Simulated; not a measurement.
Monolayer MnBr$_{2}$ (1T, P-3m1 in the vacuum cell, 3 atoms) under equal strain ε along x and y, atoms relaxed, the unnamed program at the r²SCAN+D4 level (PAW). Strained cells keep size and symmetry, so buckling is not allowed; words on stability below refer to the unstrained layer.

```
ε (%)  tension xx (N/m)  gap on the k-mesh (eV)
-----  ----------------  ----------------------
-4                -2.23                    2.28
-2                -1.03                    2.46
0                  0.01                    2.63
2                     ?                       ?
4                  1.59                    2.91
```

Question: Fit the shown tensions and predict the withheld one.

Answer: A parabola gives σ = 0.01 + 47.8ε + (-206)ε² N/m, whose slope estimates C11 + C12. At ε = 0.02 that is 0.88 N/m. The run itself gave 0.86 N/m.

Question: Do the same for the gap, with a straight line.

Answer: E_g = 2.61 + (7.83)ε eV gives 2.77 eV. The run gave 2.77 eV.

The layer was cut from a bulk entry of the Materials Project (measured or hypothetical); whether that bulk phase is the ambient one, and whether the layer has been isolated, was not checked. Symmetry was held in the r²SCAN+D4 relaxation; whether a distortion lowers the energy is not shown. Spin order of the final state: ferromagnetic. It is not the lowest order found: on a coarse mesh, a striped antiferromagnetic order in a doubled cell came out marginally lower in energy, so the tensions and gaps here are those of the ferromagnetic state. Other orbital occupations within this spin state were not tried. No Hubbard U is applied. Scalar-relativistic: spin–orbit coupling is off unless named, which matters more the heavier the elements.

Potentials: the later of the program's two PAW sets.
